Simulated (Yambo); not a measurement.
**Convergence of the G0W0 gap of MoSe2 monolayer**

G0W0@PBEsol for a free-standing MoSe₂ monolayer (symmetry P-6m2, slab cell 16.3 Å high) in Yambo. Reference settings: 6×6×1 Γ-centred k mesh, bands 23 to 228 and a 7 Ry block in the screening, 228 bands in G with the Bruneval-Gonze terminator, plasmon pole fitted at 27.2 eV, slab-truncated Coulomb interaction, stochastic integration of W near q = 0. The PBEsol gap K → K on this mesh is 1.48 eV; G0W0 gaps are taken between the same points.

```tsv
change from the reference	G0W0 gap K → K (eV)	shift of the valence edge (eV)	rough Yambo cost
reference settings	2.24	-0.12	1
100 bands in W, 100 bands in G	2.25	0.15	about 1/3
154 bands in W, 154 bands in G	2.25	-0.01	within a factor of two
100 bands in G	2.25	-0.03	–
154 bands in G	2.25	-0.08	–
118 bands in W	2.24	0.02	about 1/2
no stochastic integration of W	3.68	-0.83	–
6 Ry block	2.23	-0.09	within a factor of two
pole fitted at 15 eV	2.20	-0.03	–
100 bands in G, no terminator	2.36	0.61	–
154 bands in G, no terminator	2.33	0.35	–
```

The reference isn't shown to be the converged limit. Costs are rough (shared machines), scaled to the same edge states, and given only for runs that recompute the screening. Without the stochastic integration, the mesh misses the sharp change of W near q = 0 in a layer: the 1.44 eV of that row are a sampling artefact.

The standard potential for Se keeps a d shell in the valence without the s and p states of that shell. In tests on such compounds this moved G0W0 gaps by up to about 0.9 eV, so absolute quasiparticle energies here are unreliable; differences between settings are what counts.

Spin-orbit coupling is included.

Geometry relaxed with PBEsol; primitive cell a = b = 3.2684 Å, c = 16.3000 Å, α = β = 90.00°, γ = 120.00°.

A shift is the quasiparticle energy of the state minus its PBEsol energy.
